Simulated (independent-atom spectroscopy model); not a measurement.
## Angle-resolved photoemission from 0.99 nm Pt on Si

Calculated: angle-resolved photoelectron peak ratio of a uniform film on a substrate, with effective attenuation lengths from TPP-2M inelastic mean free paths (nominal band gaps) corrected for elastic scattering by the single-scattering albedo, Dirac-Hartree-Slater cross sections, magic-angle geometry in the dipole approximation. Angles are from the surface normal. Film Pt (19.3 g/cm³) on Si (2.33 g/cm³), photon energy 5414.7 eV, peaks Pt 3d5/2 (film) and Si 1s (substrate).

Attenuation lengths: 2.52 nm for the film peak in the film, 2.71 nm for the substrate peak in the film and 6.42 nm in the substrate.

The ratio is R = R∞·[1 − exp(−d/(L_f cos θ))]/exp(−d/(L_s cos θ)), with L_f and L_s the first two lengths and R∞ = 2.281 the ratio of the bulk signals, which holds the third.

| emission angle (°) | film/substrate ratio |
| --- | --- |
| 0 | 1.07 |
| 10 | 1.09 |
| 20 | 1.15 |
| 30 | 1.27 |
| 40 | 1.47 |
| 45 | 1.63 |
| 50 | 1.84 |
| 55 | 2.14 |
